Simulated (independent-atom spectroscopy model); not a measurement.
## X-ray reflectivity of Si₃N₄ / MoS₂ / Cr / GaAs

Calculated: specular X-ray reflectivity by Parratt recursion with Névot-Croce roughness and Henke factors; no beam divergence or background; θ is the grazing angle of incidence, not 2θ. Photon energy 8047.8 eV; layers from the top.

| layer | density (g/cm³) | thickness (nm) | roughness of its top (nm) |
| --- | --- | --- | --- |
| Si₃N₄ | 2.99 | 6.2 | 0.47 |
| MoS₂ | 4.47 | 23.8 | 0.6 |
| Cr | 7.02 | 4.08 | 0.55 |
| GaAs | 5.32 | substrate | 0.74 |

```tsv
θ (°)	log₁₀ R
0.08	-0.01
0.11	-0.01
0.14	-0.01
0.17	-0.01
0.2	-0.02
0.23	-0.03
0.26	-0.06
0.29	-0.16
0.32	-1.71
0.35	-0.89
0.38	-1.84
0.41	-1.64
0.44	-1.54
0.47	-2.21
0.5	-2.00
0.53	-1.75
0.56	-2.08
0.59	-3.36
0.62	-2.26
0.65	-2.01
0.68	-2.26
0.71	-3.44
0.74	-2.95
0.77	-2.43
0.8	-2.50
0.83	-3.07
0.86	-4.45
0.89	-3.16
0.92	-2.99
0.95	-3.28
0.98	-4.17
1.01	-4.32
1.04	-3.79
1.07	-3.84
1.1	-4.24
1.13	-4.80
1.16	-4.59
1.19	-4.20
1.22	-4.04
1.25	-4.15
```

The reflectivity stays below one half from 0.32° on. Away from its ends the grid shows 8 minima deeper than 0.02 in log₁₀ R, and log₁₀ R is -4.2 at 1.25°.
